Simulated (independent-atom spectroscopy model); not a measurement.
**Electron backscattering and penetration of IrS₂**

Material: IrS₂, density 8.401 g/cm³ (from a DFT-relaxed cell). Monte Carlo simulation with 6000 electron tracks, free-atom Dirac elastic cross sections and the Joy-Luo stopping power; no straggling, secondaries or channelling.

Beam tilt 30° from the normal.

```tsv
beam (keV)	backscatter coefficient	mean exit energy / beam energy	depth holding 99 % of tracks (nm)	median deposition depth (nm)	radius holding 90 % of exits (nm)
7	0.42	0.74	220	62	110
10	0.43	0.75	380	110	200
50	0.49	0.77	4900	1300	2700
```

Run: 1.9 s of CPU time on 1 thread of Intel(R) Xeon(R) Processor @ 2.60GHz (shared host), peak memory 0.87 GiB.
